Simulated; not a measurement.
AlPd:
```xyz
8
Lattice="4.8499 0.0000 0.0000 0.0000 4.8499 0.0000 0.0000 0.0000 4.8499" Properties=species:S:1:pos:R:3 pbc="T T T"
Al     4.0950     4.0950     4.0950
Al     3.1798     0.7549     1.6701
Al     1.6701     3.1798     0.7549
Al     0.7549     1.6701     3.1798
Pd     0.7155     0.7155     0.7155
Pd     1.7094     4.1344     3.1405
Pd     3.1405     1.7094     4.1344
Pd     4.1344     3.1405     1.7094
```

Relaxed with PBEsol. Special points in fractions of this cell's reciprocal vectors: Γ (0.000, 0.000, 0.000); X (0.000, 0.500, 0.000); M (0.500, 0.500, 0.000); R (0.500, 0.500, 0.500); X1 (0.500, 0.000, 0.000).

Question: List the band energies nearest the Fermi level at these points for the unnamed program at the PBEsol level (PAW).

Answer: In eV from the Fermi level; about four levels below and three above (degenerate sets whole), none deeper than 8.9 eV; points with the same levels are listed once.

```
k                                below                above
-  -----------------------------------  -------------------
Γ  -1.53 -1.53 -1.53 -0.37 -0.37 -0.37       4.03 4.03 4.03
X              -1.52 -1.52 -0.54 -0.54  1.33 1.33 2.19 2.19
M              -2.50 -2.50 -2.32 -2.32  0.42 0.42 0.98 0.98
R              -0.99 -0.99 -0.99 -0.99  6.78 6.78 6.78 6.78
```

Space group P2_13. The workflow started from a Materials Project entry (that database holds measured and hypothetical structures alike); the Crystallography Open Database copy checked does not list it. Its standing as an ambient phase is unchecked. The cell was relaxed with PBEsol under the symmetry of its start; its stability against distortions is not shown here. The run is not spin-polarised. Scalar-relativistic: spin–orbit coupling is off unless named, which matters more the heavier the elements.

Potentials: the earlier of the program's two PAW sets. The files were generated under PBE; for other functionals the program regenerates the frozen cores, and for LDA and PBEsol the local potential too.
